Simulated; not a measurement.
Cu3N (ReO3 type, space group Pm-3m)

```yaml
crystal:
  lattice:
    - [3.78716, 0.00000, 0.00000]
    - [0.00000, 3.78716, 0.00000]
    - [0.00000, 0.00000, 3.78716]
  atoms:
    - { symbol: N, position: [0.00000, 0.00000, 0.00000] }
    - { symbol: Cu, position: [0.50000, 0.00000, 0.00000] }
    - { symbol: Cu, position: [0.00000, 0.00000, 0.50000] }
    - { symbol: Cu, position: [0.00000, 0.50000, 0.00000] }
```

This relaxed cell (volume V₀) is scaled evenly in all directions, its shape held. Symmetry pins the atoms to their sites.

Method: r2SCAN (plane waves to 500 eV, PAW, scalar-relativistic). k mesh 9×9×9 (Γ-centred), Fermi-Dirac smearing 0.05 eV. E stands for the smeared free energy. Compression counts positive. Cu3N is run without spin polarisation. Cu3N was relaxed with its symmetry unable to fall. The zero of ΔE is the relaxed starting cell.

Problem. What ΔE (meV/atom) and P (GPa) does the calculation give at V/V₀ = 0.940, 0.950, 1.010, 1.030, 1.050?

Solution. 
```tsv
V/V₀	ΔE (meV/atom)	P (GPa)
0.940	22.1	9.21
0.950	15.0	7.45
1.010	0.5	-1.25
1.030	4.6	-3.55
1.050	12.4	-5.61
```

(Under strain, the slope of the energy per volume gives the stress and its curvature an elastic modulus.)
